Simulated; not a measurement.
CoPt:
```cif
data_CoPt
_chemical_formula_sum 'Co1 Pt1'
_space_group_name_H-M_alt 'P4/mmm'
_space_group_IT_number 123
_space_group_name_Hall '-P 4 2'
_cell_length_a 2.65828
_cell_length_b 2.65828
_cell_length_c 3.66296
_cell_angle_alpha 90.000
_cell_angle_beta 90.000
_cell_angle_gamma 90.000
loop_
_atom_site_label
_atom_site_type_symbol
_atom_site_symmetry_multiplicity
_atom_site_Wyckoff_symbol
_atom_site_fract_x
_atom_site_fract_y
_atom_site_fract_z
_atom_site_occupancy
Co1 Co 1 a 0.00000 0.00000 0.00000 1
Pt1 Pt 1 d 0.50000 0.50000 0.50000 1
```
The run is spin-polarised.

Relaxed at zero pressure with PBEsol in a plane-wave PAW code.

### Question
The volume is lowered by 6 % and shape and atoms relax at that volume. What pressure results, and how do the axes share the change?

### Answer
18.3 GPa; a -1.8 %, b -1.8 %, c -2.6 %; the energy rises by 42 meV/atom.

### Question
Give the new structure.

### Answer

Space group P4/mmm (No. 123); a = b = 2.6113 Å, c = 3.5681 Å, α = β = γ = 90.00°

```
atom  site  symmetry       x       y       z
----  ----  --------  ------  ------  ------
Co      1a     4/mmm  0.0000  0.0000  0.0000
Pt      1d     4/mmm  0.5000  0.5000  0.5000
```

The phase is kept; no other phase was compared at this pressure.

The PBEsol relaxation kept the symmetry of its start. Spin order of the final state: ferromagnetic, chosen from 5 collinear starts compared on coarse meshes (ties went to the first, and starts can fall back to one state), not a proven ground state. Textbook magnetic order: ferromagnetic. Axis ratios of metals converge slowly with the k-mesh, so a and c are less sure than the volume. Spin–orbit coupling is left out wherever it is not named.

Potentials: the earlier of the program's two PAW sets. The files were generated under PBE; for other functionals the program regenerates the frozen cores, and for LDA and PBEsol the local potential too.
